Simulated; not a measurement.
An input:

Input:
```yaml
crystal:
  lattice:
    - [1.8127121353, 1.0465698393, 6.0579524632]
    - [-1.8127121353, 1.0465698393, 6.0579524632]
    - [0.0, -2.0931396785, 6.0579524632]
  atoms:
    - { symbol: B, position: [0.9999964583, 0.9999964583, 0.9999964583] }
    - { symbol: P, position: [0.1076085551, 0.1076085551, 0.1076085551] }
    - { symbol: Ge, position: [0.5019191078, 0.5019191078, 0.5019191078] }
    - { symbol: Ge, position: [0.6405088788, 0.6405088788, 0.6405088788] }
kpoints:
  mp_grid: { grid: [13, 13, 13] }
basis: { xc_grid: 2 }
hamiltonian:
  xc: pbe
  pseudopotentials: { paw: { folder: ./paw }, kind: paw }
scf:
  occupations: { method: gaussian, width: 0.05 }
relax:
  f_tol: 0.01
  max_steps: 60
  cell: { stress_tol: 0.015 }
output: { eigenvalues: true }
```

Q: How many symmetry operations and irreducible k-points will the run report?

A: 6 operations, 231 of 2197 k-points.

Q: With a cutoff of 420 eV, how many plane waves at Γ?

A: 1329.

It took very roughly 110 core-seconds on shared server cores.

Space group R3m. The start of the workflow was typed in or built on a structure type; neither database checked (COD, Materials Project) lists it. Whether it is the stable phase at ambient conditions was not checked. Symmetry was held in the PBE relaxation; whether a distortion lowers the energy is not shown.

Potentials: the earlier of the program's two PAW sets.

The program is a plane-wave DFT code.
